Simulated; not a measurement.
Be (bcc (W type)), relaxed and computed with several functionals (plane waves, PAW).

| functional | a (Å) | B₀ by P(V) fit (GPa) | K_Hill (GPa) | G_Hill (GPa) | Θ_D (K) |
|---|---|---|---|---|---|
| PBEsol | (withheld) | (withheld) | (withheld) | (withheld) | (withheld) |
| r²SCAN | 2.500 | 125 | 125 | 116 | 1280 |
| LDA | 2.461 | 133 | 133 | 116 | 1280 |

### Question
Some entries are withheld; supply them.

### Answer

- PBEsol, a (Å): 2.492
- PBEsol, B₀ by P(V) fit (GPa): 125
- PBEsol, K_Hill (GPa): 125
- PBEsol, G_Hill (GPa): 112
- PBEsol, Θ_D (K): 1260

Not the usual ambient phase: Be, bcc (W type). All cells were relaxed under the symmetry of their starts (and spin orders); stability against distortions was not tested throughout.

Potentials: the earlier of the program's two PAW sets. The files were generated under PBE; for other functionals the program regenerates the frozen cores, and for LDA and PBEsol the local potential too.

The program is a plane-wave DFT code.
